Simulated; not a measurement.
According to PBE (plane waves, PAW), ZrGe2 in the orthorhombic phase (Cmcm; Zr on 4c, Ge on 4c, Ge on 4c) relaxes to a = 3.847 Å, b = 15.133 Å, c = 3.810 Å. Its formation energy from the elements is -0.61 eV/atom, with no fitted shifts.

Electronic character: metallic (no gap).

The first step of the workflow began from a Materials Project structure, measured or hypothetical; the Crystallography Open Database files this formula in space group No. 63, but the cells were not matched. Whether it is the stable phase at ambient conditions was not checked. The cell was relaxed with PBE under the symmetry of its start; its stability against distortions is not shown here. The run is not spin-polarised. The references are the lowest solids computed at this level, not always the standard phases. Spin–orbit coupling is left out wherever it is not named.

Potentials: the earlier of the program's two PAW sets.
